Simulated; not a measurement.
The relaxed structure here is a generated cell of YCl: the first start was made by placing the elements on the sites of a structure type, and the end was not matched to a known phase here, so it may be hypothetical.

The end point of a relaxation of YCl. All values below come from PBEsol (plane waves to 420 eV, PAW, scalar-relativistic).

```
CELL_PARAMETERS angstrom
      5.33859     0.00000     0.00000
      0.00000     5.33859     0.00000
      0.00000     0.00000     5.33859
ATOMIC_POSITIONS crystal
  Cl 0.00000 0.50000 0.50000
  Cl 0.50000 0.50000 0.00000
  Cl 0.50000 0.00000 0.50000
  Y  0.50000 0.00000 0.00000
  Y  0.00000 0.00000 0.50000
  Y  0.00000 0.50000 0.00000
```

Task: Find the space group and the Wyckoff positions (tolerance 0.01 Å).

Result: Space group Pm-3m (No. 221); a = b = c = 5.3386 Å, α = β = γ = 90.00°

```
atom  site  symmetry       x       y       z
----  ----  --------  ------  ------  ------
Cl      3c    4/mm.m  0.0000  0.5000  0.5000
Y       3d    4/mm.m  0.0000  0.0000  0.5000
```

This is the AFLOW prototype AB_cP6_221_c_d (as in NbO).

Task: Give the shortest distances between elements (the closest pairs, up to four, under 3.6 Å).

Result: Cl–Y 2.67 Å.

```yaml
volume_per_atom: 25.36 Å³
density: 4.07 g/cm³
band_gap: zero (metallic)
Density of states at the Fermi level: about 1.1 states/eV/atom (0.05 eV Fermi–Dirac broadening, 9×9×9 k-mesh)
```

The final run was not spin-polarised, so it cannot tell whether the cell would carry moments. No Hubbard U is applied.

The run could not lose the symmetry of its start: the end is stationary, and may be a saddle point rather than a minimum.

All atoms sit on sites fixed by symmetry, so only the cell could relax.
